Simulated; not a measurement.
AlN:
```yaml
crystal:
  lattice:
    - [0.00000, 2.00511, 2.00511]
    - [2.00511, 0.00000, 2.00511]
    - [2.00511, 2.00511, 0.00000]
  atoms:
    - { symbol: Al, position: [0.50000, 0.50000, 0.50000] }
    - { symbol: N, position: [0.00000, 0.00000, 0.00000] }
```

Relaxed with LDA.

Problem. Decompose the optical modes at the zone centre into irreducible representations, and say which are infrared and Raman allowed.

Solution. Point group m-3m: Γ_opt = T1u. Infrared: T1u. Raman: none.

Problem. Assign frequencies (DFPT, the unnamed program at the LDA level (PAW); without the LO–TO term).

Solution. T1u 478 cm⁻¹.

Space group Fm-3m (rock salt). This is a known high-pressure phase of the composition, computed here at zero pressure and temperature. Symmetry was held in the LDA relaxation; phonons on a q-mesh show no instability. The volume moved by -39 % from the start of the relaxation.

Potentials: the earlier of the program's two PAW sets. The files were generated under PBE; for other functionals the program regenerates the frozen cores, and for LDA and PBEsol the local potential too.
